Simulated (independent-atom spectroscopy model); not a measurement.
X-ray reflectivity of Hf / Ru / C / MgF₂ / SrTiO₃

Simulated: specular X-ray reflectivity by Parratt recursion with Névot-Croce roughness and Henke factors; no beam divergence or background; θ is the grazing angle of incidence, not 2θ. Photon energy 8047.8 eV; layers from the top.

```
 layer  density (g/cm³)  thickness (nm)  roughness of its top (nm)
    Hf            11.98            47.6                       0.85
    Ru             11.3            2.01                       0.27
     C                2            22.7                       0.47
  MgF₂             2.79            1.62                       0.46
SrTiO₃             5.12       substrate                       0.47
```

(θ (°), log₁₀ R): (0.060, -0.01), (0.070, -0.01), (0.080, -0.01), (0.090, -0.02), (0.100, -0.02), (0.110, -0.02), (0.120, -0.02), (0.130, -0.02), (0.140, -0.03), (0.150, -0.03), (0.160, -0.03), (0.170, -0.03), (0.180, -0.03), (0.190, -0.04), (0.200, -0.04), (0.210, -0.04), (0.220, -0.04), (0.230, -0.05), (0.240, -0.05), (0.250, -0.05), (0.260, -0.06), (0.270, -0.06), (0.280, -0.06), (0.290, -0.07), (0.300, -0.07), (0.310, -0.08), (0.320, -0.08), (0.330, -0.09), (0.340, -0.09), (0.350, -0.10), (0.360, -0.11), (0.370, -0.12), (0.380, -0.14), (0.390, -0.15), (0.400, -0.18), (0.410, -0.21), (0.420, -0.26), (0.430, -0.35), (0.440, -0.46), (0.450, -0.57)

The reflectivity stays below one half from 0.43° on. Away from its ends the grid shows no minima deeper than 0.02 in log₁₀ R, and log₁₀ R is -0.6 at 0.45°.
